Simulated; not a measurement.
# FeAsS, relaxation

Launch command:

```bash
dft run input.yaml --threads 2 --pin off --max-ram 4096MiB --backend cpu --events-out ev --progress --plain --runs-dir out
```

The input file (plane waves):

```yaml
crystal:
  lattice:
    - [-4.857712, 0.039601, 3.269998]
    - [0.006052, -5.722305, -0.060738]
    - [4.832824, 0.029414, 3.233132]
  atoms:
    - { symbol: Fe, position: [0.274808, 0.021506, 0.277349], spin: 4.0 }
    - { symbol: Fe, position: [0.737258, 0.995668, 0.733093], spin: 4.0 }
    - { symbol: Fe, position: [0.724865, 0.493676, 0.208603], spin: -4.0 }
    - { symbol: Fe, position: [0.26323, 0.498766, 0.758049], spin: -4.0 }
    - { symbol: As, position: [0.853126, 0.874364, 0.166148] }
    - { symbol: As, position: [0.143005, 0.106909, 0.844914] }
    - { symbol: As, position: [0.162143, 0.377827, 0.356697] }
    - { symbol: As, position: [0.859249, 0.640225, 0.655364] }
    - { symbol: S, position: [0.337894, 0.865004, 0.661555] }
    - { symbol: S, position: [0.676333, 0.127359, 0.321597] }
    - { symbol: S, position: [0.6694, 0.368758, 0.836882] }
    - { symbol: S, position: [0.329488, 0.647514, 0.166581] }
kpoints:
  mp_grid: { grid: [4, 3, 4], shift: [0.0, 0.0, 0.0] }
magnetization:
  spin_polarized: true
scf:
  occupations: { method: fermi_dirac }
  lower_state_search: "off"
hamiltonian:
  pseudopotentials: { kind: paw }
  xc: pbe
basis:
  ecutwfc: 420
  fft_grid_basis: typed
relax:
  max_steps: 40
  cell: { p_target: 0.0 }
  f_tol: 0.03
output:
  forces: true
  stress: true
  eigenvalues: true
  bader: false
  populations: true
  elf: true
  write_potential: true
  volumetric_format: npy
  dos:
    e_range: [-12, 8]
    de: 0.05
    projected: { site_lists: { As: [As], Fe: [Fe], S: [S] } }
checkpoint:
  read: saved_state
```

Origin of the cell: a strained cell with displaced atoms, so it need not be a known compound.

The smearing width isn't typed, so it takes its default of 0.1 eV.

The saved state is a converged single point of the same cell. Its moments changed on the way.

Steps («new basis» is an SCF on plane waves selected anew at the same cell):

```
step  ΔF (meV/atom)  max force component (eV/Å)  P (GPa)  volume (Å³)  SCF iterations   step was
   1            0.0                       2.726    -1.19       180.28              22   accepted
   2          -87.5                       2.047    -2.90       178.71              31   accepted
   3         -143.1                       0.597     1.64       171.79              21   accepted
   4         -152.4                       0.166     0.07       173.38              17   accepted
   5         -153.3                       0.034     0.06       173.41              13   accepted
   6         -153.3                       0.016     0.02       173.41               9   accepted
   7         -153.3                       0.002     0.00       173.44              12   accepted
   8         -153.2                       0.002     0.00       173.44               9  new basis
```

Step 1, with forces in eV/Å:

```xyz
12
Lattice="-4.858 0.040 3.270 0.006 -5.722 -0.061 4.833 0.029 3.233" Properties=species:S:1:pos:R:3:forces:R:3 pbc="T T T" step=1
Fe    0.006   -0.104    1.794   -0.614    2.233    0.828
Fe   -0.032   -5.647    4.721    0.344   -0.900   -1.496
Fe   -2.510   -2.790    3.015    0.867   -0.130    0.202
Fe    2.388   -2.821    3.281    0.406   -0.643    1.635
As   -3.336   -4.965    3.274   -2.081    0.880   -0.684
As    3.389   -0.581    3.193    0.162   -1.739    0.718
As    0.938   -2.145    1.661    0.493   -0.005   -0.522
As   -1.003   -3.610    4.890   -0.405    0.917   -0.591
S     1.561   -4.917    3.191   -0.794    0.190    0.568
S    -1.730   -0.693    3.244    2.726   -1.527   -0.440
S     0.795   -2.059    4.872    0.359    0.348   -0.630
S    -0.792   -3.687    1.577   -1.463    0.376    0.412
```

Step 2, with forces in eV/Å:

```xyz
12
Lattice="-4.821 -0.042 3.244 -0.045 -5.687 0.005 4.836 0.035 3.265" Properties=species:S:1:pos:R:3:forces:R:3 pbc="T T T" step=2
Fe    0.038    0.048    1.826   -0.375    0.048    1.272
Fe   -0.128   -5.734    4.710    0.698   -0.462   -1.455
Fe   -2.542   -2.836    3.051    1.022    0.144   -1.029
Fe    2.389   -2.894    3.408    0.457    0.103    2.047
As   -3.448   -5.014    3.162   -1.155    0.651    0.509
As    3.458   -0.749    3.304    0.149    0.003    0.050
As    0.984   -2.043    1.752    0.644   -0.436   -0.649
As   -1.036   -3.622    4.846   -0.859    0.099   -0.050
S     1.569   -4.972    3.365   -0.843    0.492   -0.541
S    -1.651   -0.786    3.140    1.215   -0.092    0.448
S     0.803   -2.114    4.881   -0.040    0.101   -0.472
S    -0.828   -3.546    1.699   -0.915   -0.649   -0.130
```

Step 3, with forces in eV/Å:

```xyz
12
Lattice="-4.716 -0.034 3.219 -0.018 -5.622 0.033 4.735 -0.004 3.247" Properties=species:S:1:pos:R:3:forces:R:3 pbc="T T T" step=3
Fe    0.040    0.067    1.900    0.079   -0.412   -0.005
Fe   -0.102   -5.711    4.605    0.478   -0.110   -0.011
Fe   -2.442   -2.801    2.976    0.131    0.276   -0.134
Fe    2.382   -2.903    3.521    0.258    0.267    0.551
As   -3.449   -4.933    3.161   -0.202    0.220    0.365
As    3.430   -0.793    3.312    0.012    0.345    0.023
As    1.063   -2.048    1.736    0.037   -0.186   -0.351
As   -1.087   -3.599    4.796   -0.196   -0.076    0.125
S     1.552   -4.922    3.388   -0.326    0.130   -0.371
S    -1.563   -0.778    3.112   -0.100    0.099    0.286
S     0.787   -2.117    4.800   -0.122    0.045   -0.178
S    -0.812   -3.519    1.744   -0.050   -0.597   -0.299
```

Step 4, with forces in eV/Å:

```xyz
12
Lattice="-4.747 0.006 3.203 0.004 -5.677 -0.003 4.760 -0.002 3.221" Properties=species:S:1:pos:R:3:forces:R:3 pbc="T T T" step=4
Fe    0.029    0.036    1.889    0.054    0.146   -0.138
Fe   -0.046   -5.728    4.548   -0.017   -0.094    0.064
Fe   -2.422   -2.788    2.931   -0.017   -0.032    0.091
Fe    2.409   -2.899    3.490   -0.005   -0.030    0.031
As   -3.449   -4.919    3.160   -0.043   -0.155   -0.118
As    3.422   -0.753    3.283    0.147   -0.058   -0.043
As    1.055   -2.108    1.667    0.079    0.106   -0.026
As   -1.075   -3.600    4.765   -0.039    0.100   -0.051
S     1.551   -4.931    3.301    0.070   -0.007    0.019
S    -1.568   -0.747    3.125   -0.166   -0.166    0.112
S     0.801   -2.098    4.740    0.061    0.114    0.047
S    -0.817   -3.604    1.686   -0.125    0.077    0.012
```

Step 5, with forces in eV/Å:

```xyz
12
Lattice="-4.761 0.000 3.203 0.000 -5.656 0.000 4.777 -0.001 3.227" Properties=species:S:1:pos:R:3:forces:R:3 pbc="T T T" step=5
Fe    0.029    0.043    1.886   -0.003    0.000   -0.019
Fe   -0.048   -5.716    4.554    0.003    0.002    0.013
Fe   -2.436   -2.785    2.940    0.002   -0.006    0.004
Fe    2.417   -2.888    3.499    0.003    0.012   -0.009
As   -3.469   -4.921    3.151    0.006    0.031    0.014
As    3.451   -0.751    3.287   -0.013   -0.034   -0.002
As    1.063   -2.092    1.674   -0.013    0.021    0.000
As   -1.082   -3.581    4.766    0.014   -0.016   -0.005
S     1.558   -4.916    3.302    0.017    0.013    0.013
S    -1.577   -0.757    3.137   -0.013   -0.016   -0.016
S     0.812   -2.088    4.750   -0.021    0.005   -0.011
S    -0.830   -3.584    1.689    0.018   -0.013    0.018
```

Step 6, with forces in eV/Å:

```xyz
12
Lattice="-4.750 0.000 3.207 0.000 -5.670 0.000 4.762 0.000 3.223" Properties=species:S:1:pos:R:3:forces:R:3 pbc="T T T" step=6
Fe    0.028    0.043    1.886    0.000    0.000    0.000
Fe   -0.052   -5.730    4.554    0.000    0.000    0.001
Fe   -2.432   -2.792    2.942   -0.003   -0.001    0.000
Fe    2.409   -2.895    3.497    0.003    0.000    0.000
As   -3.463   -4.929    3.156    0.002   -0.010   -0.008
As    3.439   -0.757    3.284   -0.002    0.010    0.005
As    1.059   -2.094    1.672   -0.003   -0.011    0.003
As   -1.082   -3.592    4.767    0.004    0.010   -0.001
S     1.554   -4.926    3.304   -0.004   -0.015   -0.005
S    -1.578   -0.760    3.135    0.003    0.016    0.008
S     0.803   -2.092    4.747    0.004   -0.013    0.005
S    -0.827   -3.595    1.693   -0.003    0.015   -0.007
```

Step 8, with forces in eV/Å:

```xyz
12
Lattice="-4.755 0.000 3.207 0.000 -5.665 0.000 4.767 0.000 3.224" Properties=species:S:1:pos:R:3:forces:R:3 pbc="T T T" step=8
Fe    0.028    0.043    1.886    0.000    0.001   -0.002
Fe   -0.051   -5.725    4.555    0.000   -0.001    0.001
Fe   -2.434   -2.789    2.942    0.000    0.000    0.002
Fe    2.411   -2.892    3.498    0.000    0.000   -0.002
As   -3.466   -4.926    3.156   -0.001    0.000    0.001
As    3.443   -0.756    3.285    0.000    0.000    0.000
As    1.059   -2.093    1.673    0.000    0.000    0.000
As   -1.082   -3.588    4.768    0.000    0.001    0.000
S     1.555   -4.923    3.304    0.002    0.000    0.000
S    -1.578   -0.758    3.136   -0.001    0.000   -0.001
S     0.805   -2.091    4.749   -0.001    0.000   -0.001
S    -0.828   -3.591    1.692    0.001    0.000    0.001
```

```yaml
Free_energy_lowered_by: 153.2 meV/atom
Volume_change: -3.79 %
Final_pressure: 0.00 GPa
Relaxation_steps_listed: 8
```

Caveats: a starting moment was lost.

It ran for 15 min on 2 threads of Arm Neoverse V2, with other jobs on the host, peak memory 0.95 GiB, from a saved density.
